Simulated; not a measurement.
# A failed SCF run of Fe

System: Fe, an experimental structure (space group Im-3m); the cell holds 1 atom. The computed pressure is over 10 GPa in size, so the cell is far from the computed equilibrium volume (the chosen U may not suit it). Source: COD entry 9013476; it may be a high-temperature, high-pressure or metastable form.

Theory: DFT, PBE+U, PAW, plane waves, scalar-relativistic.

```yaml
crystal:
  lattice:
    - [-1.443, 1.443, 1.443]
    - [1.443, -1.443, 1.443]
    - [1.443, 1.443, -1.443]
  atoms:
    - { symbol: Fe, position: [0.0, 0.0, 0.0], spin: 4.0 }
magnetization:
  spin_polarized: true
hamiltonian:
  xc: pbe
  pseudopotentials: { kind: paw }
  hubbard: { sites: [{ species: Fe, l: d, u_eff: 4.5 }] }
basis:
  ecutwfc: 420
kpoints:
  mp_grid: { grid: [15, 15, 15] }
scf:
  occupations: { method: fermi_dirac, width: 0.1 }
  lower_state_search: "off"
  algorithm: density_mixing
  max_iter: 50
  mixing: { algorithm: anderson, ndim: 1, beta: 0.7, preconditioner: kerker }
output:
  forces: true
  stress: true
```

The starting density is a sum of atomic densities.

A static U favours moments and orbital order; the result depends on U and need not be the measured state. With one magnetic atom in the cell its copies can only be parallel; orders in a larger cell may lie lower. Only one magnetic start was run, with no search, so the state need not be the lowest. The U is a test value, not one fitted to this metal, and a U on a metal's d shells tends to overstate moments.

Launched as:
```sh
dft run input.yaml --threads 2 --pin off --max-ram 5120MiB --backend cpu --events-out ev --progress --plain --runs-dir out
```

Time: 4.4 s on 2 threads of INTEL(R) XEON(R) PLATINUM 8581C CPU @ 2.30GHz (Emerald Rapids), with other jobs on the host, peak memory 0.31 GiB.

| iteration | Harris–Foulkes energy + 4478 (eV) | largest residual (eV) | M (μB) | absolute moment (μB) |
| --- | --- | --- | --- | --- |
| 1 | 0.9132 | 3.30e-01 | 3.24 | 3.33 |
| 2 | 0.9001 | 2.72e-01 | 2.78 | 3.27 |
| 3 | 0.5074 | 8.08e-02 | 2.93 | 3.18 |
| 4 | 0.5901 | 1.93e-01 | 2.85 | 3.11 |
| 5 | 0.6791 | 5.96e-01 | 2.90 | 3.13 |
| 6 | 1.1266 | 1.60e+00 | 2.78 | 3.05 |
| 10 | 1.9496 | 3.48e+00 | 2.75 | 2.99 |
| 14 | 1.1599 | 1.59e+00 | 2.80 | 3.04 |
| 19 | 0.5966 | 2.84e-01 | 2.74 | 2.97 |
| 23 | 0.4987 | 3.35e-02 | 2.75 | 2.98 |
| 28 | 0.4871 | 5.09e-03 | 2.75 | 2.99 |
| 32 | 0.6857 | 3.98e-01 | 2.77 | 3.01 |
| 37 | 0.5011 | 3.15e-02 | 2.76 | 2.99 |
| 41 | 1.9339 | 2.47e+00 | 2.79 | 3.02 |
| 42 | 4.8391 | 7.03e+00 | 2.73 | 2.96 |
| 46 | 0.7983 | 6.02e-01 | 2.74 | 2.97 |
| 47 | 1.5411 | 1.79e+00 | 2.77 | 3.00 |
| 48 | 3.7107 | 5.36e+00 | 2.73 | 2.97 |
| 49 | 0.7308 | 4.72e-01 | 2.74 | 2.97 |
| 50 | 1.3111 | 1.40e+00 | 2.77 | 3.00 |

The run ends with: did not converge after 50 iterations: magnetization_residual = 1.40e0 (threshold 1.00e-7), under the density mixer `anderson` [...]

Q: What is going wrong, and which changes make it converge?

A: The test that isn't met at the end is that of the magnetisation (residual 1.40e0 eV). The setting at fault is “linear mixing, β 0.7, Kerker”: with the default settings (MSR1 mixing, preconditioner none) the same cell converges in 10 iterations, spin-polarised, site moments Fe1 2.87 μB, total 2.76 μB per cell, no gap on the k-mesh. A smaller β wasn't tried. Changes that cure it: mixing history raised to 8 (16 iterations); a switch to direct minimisation allowed after 20 iterations, with a limit of 50 (40 iterations). 
